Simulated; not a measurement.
Input:

KF:
```xyz
2
Lattice="0.0000 2.7103 2.7103 2.7103 0.0000 2.7103 2.7103 2.7103 0.0000" Properties=species:S:1:pos:R:3 pbc="T T T"
K      0.0000     0.0000     0.0000
F      2.7103     2.7103     2.7103
```

This is the PBE-relaxed structure.

Question: All from DFT-PBE with PAW potentials, unless another level is named. Give the Born charges (a third of the trace).

Answer: K +1.13, F -1.13 e.

Question: Predict the electronic dielectric constant ε∞ (DFPT).

Answer: 1.96.

Question: What about the Bader charges?

Answer: K +0.86, F -0.86 e.

Question: Predict the static dielectric constant ε0 (ions relaxed, cell fixed).

Answer: 6.54.

Space group Fm-3m (rock salt). Symmetry was held in the PBE relaxation; phonons on a q-mesh show no instability.

Potentials: the later of the program's two PAW sets.
